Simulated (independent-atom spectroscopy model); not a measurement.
Simulated ion backscattering from a thin film (Rutherford cross sections with L'Ecuyer screening, mean atomic weights, no energy loss or resonances); ideal resolution, and atoms about as light as the ion give no peak. Conditions: 1 MeV ⁴He ions, scattering angle 160°.

Question: Which composition gives this spectrum?

```
energy (keV)  relative intensity
         260                0.44
         846               100.0
         860                60.2
```

In this model the signal per atom, relative to the largest, is 0.0145 for the peak at 260, 0.831 for the peak at 846, 1.00 for the peak at 860.

A. Nb₄Rh₂C
B. Nb₂Rh₃C
C. Nb₂Rh₄C
D. Nb₂Rh₂C

Answer: A. Assignments: 260 C, 846 Nb, 860 Rh. Intensity over signal per atom gives C 0.44/0.0145 ≈ 30, Nb 100.0/0.831 ≈ 120, Rh 60.2/1.00 ≈ 60, in the ratio 1 : 4 : 2.
